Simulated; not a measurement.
As:
```yaml
crystal:
  lattice:
    - [5.33241, 0.00000, 0.00000]
    - [0.00000, 5.33241, 0.00000]
    - [0.00000, 0.00000, 29.00000]
  atoms:
    - { symbol: As, position: [0.76125, 0.50000, 0.52618] }
    - { symbol: As, position: [0.23875, 0.50000, 0.52618] }
    - { symbol: As, position: [0.50000, 0.76125, 0.47382] }
    - { symbol: As, position: [0.50000, 0.23875, 0.47382] }
```
The layer is periodic in x and y and isolated along z.

Relaxed with r²SCAN+D4.

Q: All from r²SCAN+D4 in a plane-wave PAW code, unless another level is named. Give the gap with spin–orbit coupling.

A: 0.20 eV.

Q: And the ionisation potential (Kohn–Sham)?

A: 5.18 eV.

Q: And the electron affinity (Kohn–Sham)?

A: 4.97 eV.

Q: Predict the hole effective mass, in the valley at M.

A: The two bands are degenerate at M. Band 1: 12 mₑ along x and y, but far lighter along the diagonals; band 2: 0.013 mₑ.

Space group P-4m2. The layer was typed in or built on a layer type; whether it exists free-standing was not checked. Symmetry was held in the r²SCAN+D4 relaxation; whether a distortion lowers the energy is not shown. Scalar-relativistic: spin–orbit coupling is off unless named, which matters more the heavier the elements.

Potentials: the later of the program's two PAW sets.
